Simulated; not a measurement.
## CmC (PbO-type structure)

Level of theory: DFT, PBEsol, scalar-relativistic, collinear spin; plane waves to 420 eV with PAW datasets, Γ-centred 8×8×8 mesh, 0.05 eV Gaussian smearing; PAW files: the program's generated set soft_2.

```xyz
4
Lattice="4.3066 0.0000 0.0000 0.0000 4.3066 0.0000 0.0000 0.0000 4.4368" Properties=species:S:1:pos:R:3 pbc="T T T"
Cm    2.1533    0.0000    0.9770
Cm    0.0000    2.1533    3.4598
C     0.0000    0.0000    0.0000
C     2.1533    2.1533    0.0000
```

This is a trial structure made by placing the elements on a prototype's sites, so it needn't be the stable form.

Magnetic state: ferromagnetic, site spin moments Cm 5.97; C -0.35 μB.

At this volume the pressure is -8.0 GPa, so the search was stopped short, and this level's equilibrium lies at a smaller volume.

Path: Γ–X–M–Γ–Z–R–A–Z | X–R | M–A, with Γ = (0.000, 0.000, 0.000), X = (0.000, 0.500, 0.000), M = (0.500, 0.500, 0.000), Z = (0.000, 0.000, 0.500), R = (0.000, 0.500, 0.500), A = (0.500, 0.500, 0.500) in reciprocal vectors of the calculation's cell.

Task: Is it a metal or an insulator, and if it has a gap, where are the band edges on this path?

Result: A metal: bands cross the Fermi level.

Levels between -5 and 3 eV from the Fermi level at the path's named points:
| point | spin | below E_F (eV) | above E_F (eV) |
| --- | --- | --- | --- |
| Γ | up | -2.67 -2.18 -2.18 -1.96 -1.90 -1.80 -1.80 -1.73 -1.70 -1.70 -1.67 -1.59 -1.55 -1.55 -1.47 -1.13 -1.13 -0.74 | 1.08 2.05 2.05 2.48 |
| Γ | down | -2.55 -1.03 -1.03 -0.88 -0.07 -0.07 | 0.69 1.46 1.54 1.75 1.75 1.84 1.84 1.97 1.99 2.13 2.13 2.25 2.78 |
| X | up | -2.64 -2.64 -2.23 -2.23 -2.00 -2.00 -1.77 -1.77 -1.74 -1.74 -1.69 -1.69 -1.67 -1.67 -0.69 -0.69 -0.32 -0.32 | 0.85 0.85 1.06 1.06 |
| X | down | -1.76 -1.76 -0.91 -0.91 -0.87 -0.87 | 1.22 1.22 1.71 1.71 1.73 1.73 1.87 1.87 2.23 2.23 2.33 2.33 2.53 2.53 2.99 2.99 |
| M | up | -3.55 -3.55 -2.27 -2.27 -2.15 -2.15 -1.74 -1.74 -1.66 -1.66 -1.63 -1.63 -1.58 -1.58 -1.56 -1.56 | 0.70 0.70 1.34 1.34 1.98 1.98 2.56 2.56 |
| M | down | -3.21 -3.21 -0.64 -0.64 -0.34 -0.34 | 1.47 1.47 1.63 1.63 1.90 1.90 1.92 1.92 2.12 2.12 2.62 2.62 2.65 2.65 |
| Z | up | -3.38 -2.21 -2.21 -2.03 -1.82 -1.82 -1.82 -1.80 -1.76 -1.72 -1.72 -1.66 -1.63 -1.63 -1.42 -1.35 -1.10 -1.10 | 1.15 1.15 2.90 |
| Z | down | -3.12 -1.71 -1.15 -1.15 -0.44 -0.44 | 1.57 1.58 1.73 1.76 1.88 1.88 1.93 1.96 1.96 2.03 2.03 2.14 |
| R | up | -2.60 -2.60 -2.04 -2.04 -1.99 -1.99 -1.79 -1.79 -1.75 -1.75 -1.64 -1.64 -1.60 -1.60 -1.04 -1.04 -0.79 -0.79 | 0.23 0.23 |
| R | down | -1.50 -1.50 -1.30 -1.30 -1.14 -1.14 | 1.64 1.64 1.77 1.77 1.85 1.85 1.99 1.99 2.11 2.11 2.16 2.16 2.56 2.56 |
| A | up | -2.85 -2.85 -2.19 -2.19 -2.17 -2.17 -1.69 -1.69 -1.65 -1.65 -1.64 -1.64 -1.56 -1.56 -1.26 -1.26 -0.09 -0.09 | 0.81 0.81 2.52 2.52 |
| A | down | -2.35 -2.35 -0.66 -0.66 -0.63 -0.63 | 1.59 1.59 1.87 1.87 1.90 1.90 1.94 1.94 2.00 2.00 2.02 2.02 2.69 2.69 |

Without a U the 5f levels of Cm lie too near the Fermi level, so their share of the states there, and what hangs on it, is overstated. Scalar-relativistic only: spin–orbit splittings of the heavy atoms' levels are missing. The run wasn't fully tested for a lower electronic state. Site moments are of spin, integrated over atomic spheres. Only parallel moments were tried, so the real magnetic order may be another.

Time and hardware: the run behind this (4 atoms in its input, 2 SCF iterations) took 22 s (wall time) on 4 threads (processor not recorded). The program was a development build.
